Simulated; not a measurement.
## Two-dimensional ScAs$_{4}$Ge$_{2}$, first-principles data

ScAs4Ge2:
```xyz
7
Lattice="3.8433 0.0000 0.0000 -1.9217 3.3284 0.0000 0.0000 0.0000 47.0000" Properties=species:S:1:pos:R:3 pbc="T T F"
As     0.0000     2.2189    18.4017
Ge     1.9217     1.1095    19.5313
As     1.9217     1.1095    21.9454
Sc     0.0000     0.0000    23.5000
As     0.0000     2.2189    25.0546
Ge     0.0000     2.2189    27.4687
As     1.9217     1.1095    28.5983
```
The layer is periodic in x and y and isolated along z.

Method: PBE (plane waves, PAW). Lattice and atoms are relaxed at this level; other levels are named.

Structure:

```json
{
 "In-plane lattice": "a = 3.843 Å",
 "distance_between_the_outermost_nuclei": "10.20 Å"
}
```

Electronic structure:

```json
{
  "electronic_character": "metallic",
  "work_function": "5.07 eV",
  "Gap with spin–orbit coupling": "none"
}
```

Phonons:

```json
{
 "highest_zone_centre_frequency": "293 cm⁻¹",
 "Dynamical stability at Γ": "no clearly imaginary mode"
}
```

Space group P-3m1 (MA2Z4 (octahedral core, outer Z over the far inner Z)-type). The layer was typed in or built on a layer type; whether it exists free-standing was not checked. The PBE relaxation kept the symmetry of its start. The workflow began spin-polarised and lost its moments. The result is a non-magnetic metal. The cell computed holds one Sc atom, so antiferromagnetic order between Sc atoms was not tried. As this level gives no gap, phonon frequencies hold no LO–TO term and depend on the k-mesh and smearing (Fermi–Dirac, 0.1 eV here). Scalar-relativistic: spin–orbit coupling is off unless named, which matters more the heavier the elements.

Potentials: the later of the program's two PAW sets.
